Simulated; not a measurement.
Ba (nearly bcc (W type), Fmmm) at seven volumes, the unnamed program at the PBE level (PAW), shape and atoms relaxed at each. One row is withheld.

```csv
V (Å³/atom),P (GPa)
57.588,0.91
59.487,0.57
61.385,?
63.284,0.00
65.182,-0.24
67.081,-0.46
68.979,-0.66
```

Question: Fit the shown pressures and predict the withheld one.

Answer: P = (3/2)B₀(x^(7/2) − x^(5/2))[1 + (3/4)(B′ − 4)(x − 1)] with x = (V₀/V)^(2/3). Least squares on the six rows gives V₀ = 63.290 Å³/atom, B₀ = 8.6 GPa, B′ = 2.57. At V = 61.385, x = 1.0206 and P = 0.27 GPa. The run itself gave 0.27 GPa.

The cell lies within 0.08 Å of space group Im-3m (bcc (W type)), so the lower symmetry may be a remainder of the relaxation. The PBE relaxation kept the symmetry of its start. Scalar-relativistic: spin–orbit coupling is off unless named, which matters more the heavier the elements.

Potentials: the later of the program's two PAW sets.
